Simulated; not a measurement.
Question: Name crystals whose computed values (plane-wave PAW r²SCAN) fall in these windows: gap (eV) 1.4 to 1.9; HSE06 gap (eV) 2.0 to 2.6.

Answer: 

```
crystal                                              gap (eV)  HSE06 gap (eV)
---------------------------------------------------  --------  --------------
ZrGeO3, P4mm (Zr on 1b, Ge on 1a, O on 2c, O on 1b)      1.68            2.33
Zn3CdSe4, P-43m (Zn on 3c, Cd on 1a, Se on 4e)           1.58            2.10
CdS, zinc blende                                         1.54            2.11
GaP, zinc blende                                         1.84            2.26
HfGeO3, P4mm (Hf on 1b, Ge on 1a, O on 2c, O on 1b)      1.66            2.33
```
Others may fit too.

Typed or built starts, not in the databases checked: ZrGeO3, P4mm (Zr on 1b, Ge on 1a, O on 2c, O on 1b); HfGeO3, P4mm (Hf on 1b, Ge on 1a, O on 2c, O on 1b). Standing as an ambient phase not checked: Zn3CdSe4, P-43m (Zn on 3c, Cd on 1a, Se on 4e). Perhaps ordered models of mixed-site phases: Zn3CdSe4, P-43m (Zn on 3c, Cd on 1a, Se on 4e). All cells were relaxed under the symmetry of their starts (and spin orders); stability against distortions was not tested throughout. Rows with no word on spin ran without spin polarisation. Spin–orbit coupling is left out wherever it is not named.

Potentials: the later of the program's two PAW sets.
